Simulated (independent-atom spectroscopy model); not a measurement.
## Angle-resolved photoemission from 1.8 nm Pt on GaAs

Simulated: angle-resolved photoelectron peak ratio of a uniform film on a substrate, with effective attenuation lengths from TPP-2M inelastic mean free paths (nominal band gaps) corrected for elastic scattering by the single-scattering albedo, Dirac-Hartree-Slater cross sections, magic-angle geometry in the dipole approximation. Angles are from the surface normal. Film Pt (19.7 g/cm³) on GaAs (5.32 g/cm³), photon energy 1486.7 eV, peaks Pt 4d5/2 (film) and Ga 2p3/2 (substrate).

Attenuation lengths: 1.06 nm for the film peak in the film, 0.514 nm for the substrate peak in the film and 0.826 nm in the substrate.

The ratio is R = R∞·[1 − exp(−d/(L_f cos θ))]/exp(−d/(L_s cos θ)), with L_f and L_s the first two lengths and R∞ = 1.868 the ratio of the bulk signals, which holds the third.

| emission angle (°) | film/substrate ratio |
| --- | --- |
| 0 | 50.8 |
| 10 | 53.9 |
| 20 | 65.1 |
| 30 | 91.8 |
| 40 | 161 |
| 45 | 241 |
